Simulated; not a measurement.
Input:

Input:
```yaml
crystal:
  lattice:
    - [-1.8625494131, 1.8625494131, 2.613197439]
    - [1.8625494131, -1.8625494131, 2.613197439]
    - [1.8625494131, 1.8625494131, -2.613197439]
  atoms:
    - { symbol: Na, position: [0.0, 0.0, 0.0] }
kpoints:
  mp_grid: { grid: [15, 15, 15] }
basis: { xc_grid: 2 }
hamiltonian:
  xc: pbesol
  pseudopotentials: { kind: paw }
scf:
  occupations: { method: gaussian, width: 0.1 }
relax:
  f_tol: 0.01
  max_steps: 60
  cell: { stress_tol: 0.004 }
output: { eigenvalues: true }
```

Output (shortened):

```
Pseudopotential: Na, paw, valence charge 9
Functional definition: PBEsol
Crystal: 1 atoms, lattice volume = 36.262 Å³
Basis set: ecut = 420 eV, 725 PW (Γ), exchange–correlation on 50×50×50 points (8 copies of the dense FFT grid, shifted against one another)
Bands: 9, of which v1, the nominal top of the filled ones, is band 5 counted from 1 (4 counted from 0)
Symmetry: 16 space group operations
Space group: I4/mmm (ITA 139), of the structure as read, at distance tolerance 3.3e-5 Å
k-points: 288 of 3375
SCF iter   1: F=—  HF=-1475.870140 eV  |F-HF|=—  |Δ(HF+E_count)|=         —  Δρ=1.68e-3  dr2=4.58e-4  ethr=1.77e-3  ⟨swp⟩=5.0  Hψ=16600  notcnv=0
preconditioner: auto → none
SCF iter   2: F=—  HF=-1475.869609 eV  |F-HF|=—  |Δ(HF+E_count)|=   5.31e-4  Δρ=5.62e-4  dr2=7.23e-5  ethr=5.09e-6  ⟨swp⟩=2.3  Hψ=6024  notcnv=0
SCF iter   3: F=—  HF=-1475.869595 eV  |F-HF|=—  |Δ(HF+E_count)|=   1.42e-5  Δρ=1.11e-4  dr2=3.44e-6  ethr=8.03e-7  ⟨swp⟩=2.2  Hψ=3723  notcnv=0  defer=2
SCF iter   4: F=—  HF=-1475.869596 eV  |F-HF|=—  |Δ(HF+E_count)|=   1.08e-6  Δρ=7.00e-5  dr2=5.94e-7  ethr=3.82e-8  ⟨swp⟩=2.0  Hψ=3642  notcnv=0  defer=2
iter 5 did not close the SCF: its close was put off for the readings that it lacked (scf_convergence_deferred on its scf_iter line)
SCF iter   5: F=-1475.869595 eV  HF=-1475.869595 eV  |F-HF|=8.77e-8  |Δ(HF+E_count)|=   5.38e-7  Δρ=2.05e-5  dr2=5.08e-8  ethr=6.60e-9  ⟨swp⟩=2.0  Hψ=3622  notcnv=0  defer=2
SCF iter   6: F=-1475.869595 eV  HF=-1475.869595 eV  |F-HF|=1.38e-9  |Δ(HF+E_count)|=   4.90e-8  Δρ=2.55e-6  dr2=7.93e-10  ethr=5.65e-10  ⟨swp⟩=3.5  Hψ=10087  notcnv=0
SCF 1 converged in 6 iterations: F = -1475.869595 eV  dr2 = 7.93e-10
relax step   1: F+E_penalty+E_count = -1475.86959532 eV  Δ(F+E_penalty+E_count) = +0.000e0 eV  max|allowed force component| = 0.000e0 eV/Å  Δτ_max = 0.0000 Å  P = +0.024 GPa  Ω = 36.262 Å³  (6 SCF iters, dr2 threshold 1.00e-7 eV, accepted)
Crystal: 1 atoms, lattice volume = 36.283 Å³
iter 1 solved again at ethr=1.44e-10 eV; its pass at ethr=3.10e-3 eV (dr2=1.29e-8 eV) is discarded
SCF iter   1: F=—  HF=-1475.869597 eV  |F-HF|=—  |Δ(HF+E_count)|=         —  Δρ=2.96e-6  dr2=4.66e-9  ethr=1.44e-10  ⟨swp⟩=3.4  Hψ=25296  notcnv=0
preconditioner: auto → none
SCF iter   2: F=-1475.869599 eV  HF=-1475.869599 eV  |F-HF|=3.96e-10  |Δ(HF+E_count)|=   2.05e-6  Δρ=1.49e-6  dr2=1.08e-9  ethr=3.38e-11  ⟨swp⟩=2.5  Hψ=7810  notcnv=0
SCF 2 converged in 2 iterations: F = -1475.869599 eV  dr2 = 1.08e-9
relax step   2: F+E_penalty+E_count = -1475.86959856 eV  Δ(F+E_penalty+E_count) = -3.232e-6 eV  max|allowed force component| = 0.000e0 eV/Å  Δτ_max = 0.0000 Å  P = +0.019 GPa  Ω = 36.283 Å³  energy of the carried Pulay correction = -1.488e-7 eV  (2 SCF iters, …
Crystal: 1 atoms, lattice volume = 36.388 Å³
iter 1 solved again at ethr=6.02e-9 eV; its pass at ethr=3.10e-3 eV (dr2=5.42e-7 eV) is discarded
SCF iter   1: F=—  HF=-1475.869604 eV  |F-HF|=—  |Δ(HF+E_count)|=         —  Δρ=1.72e-5  dr2=1.64e-7  ethr=6.02e-9  ⟨swp⟩=3.7  Hψ=25358  notcnv=0
preconditioner: auto → none
SCF iter   2: F=—  HF=-1475.869606 eV  |F-HF|=—  |Δ(HF+E_count)|=   2.11e-6  Δρ=7.20e-6  dr2=2.75e-8  ethr=1.82e-9  ⟨swp⟩=2.0  Hψ=3608  notcnv=0
SCF iter   3: F=-1475.869606 eV  HF=-1475.869606 eV  |F-HF|=1.78e-10  |Δ(HF+E_count)|=   4.20e-9  Δρ=1.34e-6  dr2=9.76e-10  ethr=2.51e-11  ⟨swp⟩=3.2  Hψ=8997  notcnv=0
SCF 3 converged in 3 iterations: F = -1475.869606 eV  dr2 = 9.76e-10
relax step   3: F+E_penalty+E_count = -1475.86960631 eV  Δ(F+E_penalty+E_count) = -7.755e-6 eV  max|allowed force component| = 0.000e0 eV/Å  Δτ_max = 0.0000 Å  P = -0.003 GPa  Ω = 36.388 Å³  energy of the carried Pulay correction = -8.954e-7 eV  (3 SCF iters, …
Crystal: 1 atoms, lattice volume = 36.392 Å³
iter 1 solved again at ethr=2.46e-10 eV; its pass at ethr=3.10e-3 eV (dr2=2.22e-8 eV) is discarded
SCF iter   1: F=—  HF=-1475.869605 eV  |F-HF|=—  |Δ(HF+E_count)|=         —  Δρ=2.95e-6  dr2=4.65e-9  ethr=2.46e-10  ⟨swp⟩=2.9  Hψ=24901  notcnv=0
preconditioner: auto → none
SCF iter   2: F=—  HF=-1475.869607 eV  |F-HF|=—  |Δ(HF+E_count)|=   2.16e-6  Δρ=1.44e-6  dr2=1.11e-9  ethr=5.17e-11  ⟨swp⟩=1.8  Hψ=3127  notcnv=0
SCF iter   3: F=-1475.869607 eV  HF=-1475.869607 eV  |F-HF|=1.46e-11  |Δ(HF+E_count)|=  6.94e-10  Δρ=3.30e-7  dr2=2.32e-11  ethr=1.73e-12  ⟨swp⟩=3.0  Hψ=9061  notcnv=0
SCF 4 converged in 3 iterations: F = -1475.869607 eV  dr2 = 2.32e-11
relax step   4: F+E_penalty+E_count = -1475.86960697 eV  Δ(F+E_penalty+E_count) = -6.575e-7 eV  max|allowed force component| = 0.000e0 eV/Å  Δτ_max = 0.0000 Å  P = -0.004 GPa  Ω = 36.392 Å³  energy of the carried Pulay correction = -9.239e-7 eV  (3 SCF iters, …
Crystal: 1 atoms, lattice volume = 36.401 Å³
iter 1 solved again at ethr=3.40e-8 eV; its pass at ethr=3.10e-3 eV (dr2=3.06e-6 eV) is discarded
SCF iter   1: F=—  HF=-1475.869611 eV  |F-HF|=—  |Δ(HF+E_count)|=         —  Δρ=2.24e-5  dr2=2.66e-7  ethr=3.40e-8  ⟨swp⟩=3.2  Hψ=25157  notcnv=0
preconditioner: auto → none
SCF iter   2: F=—  HF=-1475.869612 eV  |F-HF|=—  |Δ(HF+E_count)|=   1.51e-6  Δρ=1.18e-5  dr2=7.40e-8  ethr=2.96e-9  ⟨swp⟩=1.1  Hψ=2612  notcnv=0
SCF iter   3: F=-1475.869612 eV  HF=-1475.869612 eV  |F-HF|=1.10e-10  |Δ(HF+E_count)|=   6.16e-8  Δρ=8.14e-7  dr2=9.45e-11  ethr=2.01e-12  ⟨swp⟩=4.1  Hψ=10293  notcnv=0
SCF 5 converged in 3 iterations: F = -1475.869612 eV  dr2 = 9.45e-11
relax step   5: F+E_penalty+E_count = -1475.86961230 eV  Δ(F+E_penalty+E_count) = -5.331e-6 eV  max|allowed force component| = 0.000e0 eV/Å  Δτ_max = 0.0000 Å  P = -0.006 GPa  Ω = 36.401 Å³  energy of the carried Pulay correction = -9.868e-7 eV  (3 SCF iters, …
Crystal: 1 atoms, lattice volume = 36.383 Å³
iter 1 solved again at ethr=5.17e-10 eV; its pass at ethr=3.10e-3 eV (dr2=4.65e-8 eV) is discarded
SCF iter   1: F=—  HF=-1475.869611 eV  |F-HF|=—  |Δ(HF+E_count)|=         —  Δρ=3.43e-6  dr2=6.57e-9  ethr=5.17e-10  ⟨swp⟩=3.3  Hψ=25300  notcnv=0
preconditioner: auto → none
SCF iter   2: F=—  HF=-1475.869613 eV  |F-HF|=—  |Δ(HF+E_count)|=   2.14e-6  Δρ=1.72e-6  dr2=1.52e-9  ethr=7.30e-11  ⟨swp⟩=1.5  Hψ=3110  notcnv=0
SCF iter   3: F=-1475.869613 eV  HF=-1475.869613 eV  |F-HF|=3.46e-11  |Δ(HF+E_count)|=  7.44e-10  Δρ=4.43e-7  dr2=3.87e-11  ethr=1.26e-12  ⟨swp⟩=3.0  Hψ=9151  notcnv=0
SCF 6 converged in 3 iterations: F = -1475.869613 eV  dr2 = 3.87e-11
relax step   6: F+E_penalty+E_count = -1475.86961297 eV  Δ(F+E_penalty+E_count) = -6.723e-7 eV  max|allowed force component| = 0.000e0 eV/Å  Δτ_max = 0.0000 Å  P = -0.003 GPa  Ω = 36.383 Å³  energy of the carried Pulay correction = -8.629e-7 eV  (3 SCF iters, …
Crystal: 1 atoms, lattice volume = 36.383 Å³
iter 1 solved again at ethr=3.45e-8 eV; its pass at ethr=3.10e-3 eV (dr2=3.10e-6 eV) is discarded
SCF iter   1: F=—  HF=-1475.869891 eV  |F-HF|=—  |Δ(HF+E_count)|=         —  Δρ=2.07e-4  dr2=3.22e-7  ethr=3.45e-8  ⟨swp⟩=3.6  Hψ=23900  notcnv=0
preconditioner: auto → none
SCF iter   2: F=—  HF=-1475.869686 eV  |F-HF|=—  |Δ(HF+E_count)|=   2.05e-4  Δρ=1.03e-4  dr2=8.02e-8  ethr=3.57e-9  ⟨swp⟩=1.6  Hψ=2816  notcnv=0
SCF iter   3: F=—  HF=-1475.869614 eV  |F-HF|=—  |Δ(HF+E_count)|=   7.20e-5  Δρ=1.21e-6  dr2=3.03e-10  ethr=8.91e-10  ⟨swp⟩=2.3  Hψ=3678  notcnv=0
SCF iter   4: F=—  HF=-1475.869614 eV  |F-HF|=—  |Δ(HF+E_count)|=  9.09e-13  Δρ=3.09e-7  dr2=1.97e-11  ethr=3.36e-12  ⟨swp⟩=2.0  Hψ=3891  notcnv=0
SCF iter   5: F=—  HF=-1475.869614 eV  |F-HF|=—  |Δ(HF+E_count)|=  1.93e-11  Δρ=1.04e-7  dr2=1.98e-12  ethr=2.19e-13 (applied; sched 1.00e-12)  ⟨swp⟩=2.3  Hψ=3612  notcnv=0
SCF iter   6: F=—  HF=-1475.869614 eV  |F-HF|=—  |Δ(HF+E_count)|=  1.59e-12  Δρ=2.58e-8  dr2=1.29e-13  ethr=2.20e-14 (applied; sched 1.00e-12)  ⟨swp⟩=2.2  Hψ=3723  notcnv=0
SCF iter   7: F=-1475.869614 eV  HF=-1475.869614 eV  |F-HF|=4.55e-13  |Δ(HF+E_count)|=    0.00e0  Δρ=2.29e-9  dr2=1.08e-15  ethr=1.00e-12  ⟨swp⟩=3.5  Hψ=6521  notcnv=0
SCF 7 converged in 7 iterations: F = -1475.869614 eV  dr2 = 1.08e-15
relax step   7: F+E_penalty+E_count = -1475.86961353 eV  Δ(F+E_penalty+E_count) = -5.563e-7 eV  max|allowed force component| = 0.000e0 eV/Å  Δτ_max = 0.0000 Å  P = -0.003 GPa  Ω = 36.383 Å³  stress off target by 2.63e-3 GPa  SCF on the basis re-selected at …
basis re-selected at this cell: Δ(F+E_penalty+E_count) = -5.563e-7 eV, ΔP =  0.000 GPa vs the last step
SCF converged after 7 iterations
Free energy (F): -1475.869614 eV
Harris-Foulkes:  -1475.869614 eV  (|F-HF|=4.55e-13)
Internal energy: -1475.866859 eV  (E = F + TS)
E sigma→0 (E₀):  -1475.868236 eV
Entropy (-TS):   -0.002754 eV (-2.754 meV/atom)
Fermi energy:    1.787612 eV
--- Per-component energies (eV) ---
  E_band       = -239.267681
  E_kinetic    = 120.203188
  E_local      = -1437.505021  (includes V_loc(G=0)·N_el)
  E_nonlocal   = 115.871419
  E_hartree    = 524.955188
  E_xc         = -37.663418
  E_vxc        = -48.682095  (∫ρ·V_xc dr)
  E_paw        = -253.451641  (= ΣΔE_a)
  E_vpaw       = -39.065528  (= ΣTr[D̂ρ^β])
  E_aug_tail   = -0.000019  (compensation charges beyond the density's cutoff)
  E_ewald      = -508.331249
  E_core_change = 0.054694  (= ΣΔE_core)
  E_smearing   = -0.002754  (= −TS)
  E_closure    = 0.000000  (closes the sum)
  Σ components = -1475.869614   (vs F -1475.869614, Δ=0.00e0)
  [band-id]    e_kinetic+e_local+e_nonlocal+2·e_hartree+e_vxc+e_vpaw+e_augmentation_tail = -239.267680   (vs E_band -239.267681, Δ=1.37e-6)
--- Forces (eV/Å), atoms counted from 1 ---
  atom   1  Na     0.00000000     0.00000000     0.00000000
  max |Σ_I F_I| component: 0.0 eV/Å
--- Stress (GPa, compression-positive) ---
       -0.002544       0.000000       0.000000
        0.000000      -0.002544       0.000000
        0.000000       0.000000      -0.002631
  P = ⅓ Tr σ = -0.0026 GPa (-0.026 kbar)
--- Band table (eV; the first three rows and the last of 288) ---
  k-point 0: bands = ["-50.9091", "-22.9757", "-22.9757", "-22.9757", "-1.5166", "12.9869", "12.9870", "12.9870", "14.1039"]
  k-point 1: bands = ["-50.9089", "-22.9773", "-22.9763", "-22.9763", "-1.4168", "12.0924", "12.3733", "12.3734", "14.1168"]
  k-point 2: bands = ["-50.9086", "-22.9819", "-22.9780", "-22.9780", "-1.1188", "10.9866", "11.4669", "11.4670", "12.9164"]
  k-point 287: bands = ["-50.9064", "-23.0110", "-22.9903", "-22.9894", "3.6174", "4.1828", "7.4764", "9.0650", "9.3259"]
--- Relaxed structure (6 steps of the walk, 6 accepted, 1 SCFs on fresh bases) ---
  F+E_penalty+E_count = -1475.86961353 eV   max|allowed force component| = 0.000e0 eV/Å   (the final SCF, on the basis selected at the relaxed cell)
  cell:  # Å, volume = 36.3830 Å³
    - [-1.8596690011581036, 1.8596690011581036, 2.6300716752719633]
    - [1.8596690011581036, -1.8596690011581036, 2.6300716752719633]
    - [1.8596690011581036, 1.8596690011581036, -2.6300716752719633]
  atoms:
    - { symbol: Na, position: [0.0, 0.0, 0.0] }
```

Cost: around 30 core-seconds (rough) on shared cores.

Space group after relaxation: Fm-3m (fcc (Cu type)). This is a known high-pressure phase of the composition, computed here at zero pressure and temperature. The PBEsol relaxation started from a slightly tetragonal cell (I4/mmm) and ended at the cubic one, to within its tolerance; its stability against distortions is not shown here.

Potentials: the later of the program's two PAW sets.

The program is a plane-wave DFT code.
